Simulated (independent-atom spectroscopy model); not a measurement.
## Electron backscattering and penetration of FeB₂

Material: FeB₂, density 5.279 g/cm³ (from a cell in the Crystallography Open Database). Simulated by single-scattering Monte Carlo in a thick homogeneous target (6000 tracks per energy, so values carry statistical noise): Dirac partial-wave elastic cross sections of free atoms and continuous slowing down by the Joy-Luo formula, without straggling or secondary electrons. Tracks are followed down to 3 % of the beam energy or 100 eV, whichever is larger.

Beam tilt 0° from the normal.

```
beam (keV)  backscatter coefficient  mean exit energy / beam energy  depth holding 99 % of tracks (nm)  median deposition depth (nm)  radius holding 90 % of exits (nm)
         5                     0.22                            0.63                                160                            58                                 98
        10                     0.21                            0.65                                520                           180                                300
        20                     0.21                            0.64                               1700                           580                               1000
```

Run: 1.1 s of CPU time on 1 thread of Intel(R) Xeon(R) Processor @ 2.60GHz (shared host), peak memory 0.87 GiB.
